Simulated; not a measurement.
## Relaxing AcBi, relaxed from a CuPt-type start to space group Fm-3m (read at 0.02 Å)

Computed with an electronic-structure code (plane waves, PAW, 600 eV cutoff): PBEsol, scalar-relativistic, no spin polarisation, Γ-centred 8×8×8 mesh, 0.05 eV Gaussian smearing. The datasets are the program's generated set soft_2.

The structure was built from a prototype; whether the compound forms in it isn't claimed.

The first cell:

```
CELL_PARAMETERS angstrom
2.40715 1.38977 3.92801
-2.40715 1.38977 3.92801
0.00000 -2.77954 3.92801
ATOMIC_POSITIONS crystal
Ac 0.50000 0.50000 0.50000
Bi 0.00000 0.00000 0.00000
```

The runs in order:

```
run   level  k-mesh                                   kind  V (Å³/atom)  P (GPa)  E − E(final) (meV/atom)  gap on the mesh (eV)
  1  PBEsol   6×6×6  shape and atoms relaxed, volume fixed        39.42     -0.1                        –                 metal
  2  PBEsol   8×8×8  shape and atoms relaxed, volume fixed        39.42     -0.2                      0.0                 metal
  3  PBEsol   8×8×8  shape and atoms relaxed, volume fixed        39.26      0.0                      0.0                 metal
```

The cell is relaxed to zero pressure at this level.

The final structure (symmetry read at 0.01 Å). It takes space group Fm-3m (No. 225, cubic). The conventional cell has a = 6.798 Å, b = 6.798 Å, c = 6.798 Å, α = 90.00°, β = 90.00°, γ = 90.00°. Around Ac (site symmetry m-3m) lie 6 Bi at 3.40 Å. Bi (site symmetry m-3m) is surrounded by 6 Ac at 3.40 Å. (Neighbours are counted to 15 % beyond the shortest distance.)

```
atom  site  symmetry       x       y       z
  Ac    4b      m-3m  0.0000  0.5000  0.0000
  Bi    4a      m-3m  0.0000  0.0000  0.0000
```

At the final geometry the gap, band path included, is zero (metallic). The equation of state gives B0 = 48 GPa and B0′ = 3.9. Against the elements' standard states, run alike and uncorrected, the formation energy is -1.02 eV/atom. The runs in the table took roughly 1.8 core-minutes.

**Why it comes out so.**

Formal charges Ac³⁺, Bi³⁻ balance and leave closed shells on every ion, yet the run finds no gap: the anions' valence bands overlap the cations' empty bands by 0.4 eV on the mesh. A better functional would shrink the overlap, but with one this large it would likely leave a semimetal or metal.

These numbers lack spin–orbit coupling.
